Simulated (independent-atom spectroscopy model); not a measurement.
# Angle-resolved photoemission from 7.7 nm MoS₂ on MgO

Simulated: angle-resolved photoelectron peak ratio of a uniform film on a substrate, with effective attenuation lengths from TPP-2M inelastic mean free paths (nominal band gaps) corrected for elastic scattering by the single-scattering albedo, Dirac-Hartree-Slater cross sections, magic-angle geometry in the dipole approximation. Angles are from the surface normal. Film MoS₂ (4.49 g/cm³) on MgO (3.58 g/cm³), photon energy 9251.7 eV, peaks S 1s (film) and Mg 1s (substrate).

Attenuation lengths: 9.10 nm for the film peak in the film, 10.5 nm for the substrate peak in the film and 12.8 nm in the substrate.

The ratio is R = R∞·[1 − exp(−d/(L_f cos θ))]/exp(−d/(L_s cos θ)), with L_f and L_s the first two lengths and R∞ = 1.402 the ratio of the bulk signals, which holds the third.

| emission angle (°) | film/substrate ratio |
| --- | --- |
| 0 | 1.67 |
| 10 | 1.70 |
| 20 | 1.82 |
| 30 | 2.04 |
| 40 | 2.45 |
| 45 | 2.77 |
| 50 | 3.22 |
| 55 | 3.89 |
